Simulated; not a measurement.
Relaxed polymorphs of AlN. Calculation: PBEsol (plane waves to 420 eV, PAW, scalar-relativistic). One row is withheld; estimate it from its structure type, its coordination and the trend of the others.

```tsv
structure	coordination	E − E(first row) (eV/atom)	V (Å³/atom)	gap (eV, no SOC)
P6₃mc, hP4, wurtzite type	Al 4 (tetrahedral), N 4 (tetrahedral)	0.000	10.46	4.09
Fm-3m, cF8, rock salt type	Al 6 (octahedral), N 6 (octahedral)	0.103	8.27	4.55
F-43m, cF8, zinc blende type	N 4 (tetrahedral), Al 4 (tetrahedral)	___	___	___
R3m, hR6, AFLOW prototype AB_hR6_160_b_b (B13, as in NiS)	–	0.498	9.40	1.73
P6₃mc, hP12, AFLOW prototype AB_hP12_186_a2b_a2b (B6, as in SiC)	–	0.015	10.48	3.69
P6₃/mmc, hP4, NiAs type	Al 6 (octahedral), N 6 (trigonal prismatic)	0.268	8.46	4.76
P6₃/mmc, hP4, h-BN type	–	0.091	9.77	3.32
P6₃mc, hP8, AFLOW prototype AB_hP8_186_ab_ab (B5, as in SiC)	–	0.012	10.48	3.90
```

Problem. Complete the blanks.

Solution. 
- F-43m, cF8, zinc blende type, E − E(first row) (eV/atom): 0.022
- F-43m, cF8, zinc blende type, V (Å³/atom): 10.49
- F-43m, cF8, zinc blende type, gap (eV, no SOC): 3.19

The withheld cell: F-43m (No. 216), cF8, zinc blende type; a = 4.378 Å, b = 4.378 Å, c = 4.378 Å, α = 90.00°, β = 90.00°, γ = 90.00°; N 4a (0.000, 0.000, 0.000); Al 4d (0.750, 0.750, 0.750). Coordination numbers (neighbours up to the widest gap in distance over summed covalent radii, below 1.35; n+m marks a second, longer set; metal–metal contacts left out).

 3 generated cells of layers, chains or molecules, poorly bound without dispersion, are left out. Each run could gain symmetry but not lose that of its start, so entries can be saddle points. From databases, or of a type measured for this composition: P6₃mc, hP4, wurtzite type; Fm-3m, cF8, rock salt type; F-43m, cF8, zinc blende type; P6₃/mmc, hP4, h-BN type; the others are generated cells (placed on structure types, drawn at random, substituted or restacked) that were not matched to a known phase here. Energies are at zero temperature and pressure, without zero-point motion. Each cell has its own k-point mesh; energy differences are given only to the digits this allows. No spin polarisation in the result. Gaps of cells over 8 atoms come from the SCF mesh and high-symmetry points alone.
